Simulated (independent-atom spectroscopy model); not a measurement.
**X-ray reflectivity of Si / Au / ZnO / Be / GaN**

Simulated: specular X-ray reflectivity by Parratt recursion with Névot-Croce roughness and Henke factors; no beam divergence or background; θ is the grazing angle of incidence, not 2θ. Photon energy 10000 eV; layers from the top.

```tsv
layer	density (g/cm³)	thickness (nm)	roughness of its top (nm)
Si	2.24	40.4	0.43
Au	18.93	12.5	0.14
ZnO	5.45	3.01	0.42
Be	1.59	2.51	0.21
GaN	6.15	substrate	0.18
```

```tsv
θ (°)	log₁₀ R
0.06	0.00
0.07	-0.01
0.08	-0.01
0.09	-0.01
0.1	-0.01
0.11	-0.01
0.12	-0.01
0.13	-0.01
0.14	-0.02
0.15	-0.02
0.16	-0.03
0.17	-0.04
0.18	-0.08
0.19	-0.37
0.2	-0.18
0.21	-0.09
0.22	-0.10
0.23	-0.15
0.24	-0.19
0.25	-0.13
0.26	-0.10
0.27	-0.09
0.28	-0.11
0.29	-0.13
0.3	-0.15
0.31	-0.14
0.32	-0.12
0.33	-0.11
0.34	-0.12
0.35	-0.14
0.36	-0.16
0.37	-0.17
0.38	-0.17
0.39	-0.17
0.4	-0.17
0.41	-0.20
0.42	-0.24
0.43	-0.29
0.44	-0.35
0.45	-0.41
```

The reflectivity stays below one half from 0.44° on. Away from its ends the grid shows 3 minima deeper than 0.02 in log₁₀ R, and log₁₀ R is -0.4 at 0.45°.
